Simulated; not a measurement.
Task: Free-standing sheets of BrSi, capped honeycomb (chair)-type layer and B2C, buckled pentagonal (penta-graphene)-type layer are relaxed with DFT-PBE with PAW potentials. Aligned at the vacuum level, what band offsets and what type of junction result?

Result: BrSi: VBM -5.47, CBM -4.28 eV; B2C: VBM -4.99, CBM -3.57 eV. Valence offset 0.49 eV (B2C higher), conduction offset 0.72 eV (BrSi lower): type II (staggered).

Natural alignment of Kohn–Sham levels: no interface dipole, strain or quasiparticle shift.

All cells were relaxed under the symmetry of their starts (and spin orders); stability against distortions was not tested throughout. Spin–orbit coupling is left out wherever it is not named. Constructed layers (a layer type filled with these elements): BrSi, capped honeycomb (chair)-type layer; B2C, buckled pentagonal (penta-graphene)-type layer.

Potentials: the later of the program's two PAW sets.

Edges and masses are those of Kohn–Sham bands, whose gap is no quasiparticle gap.
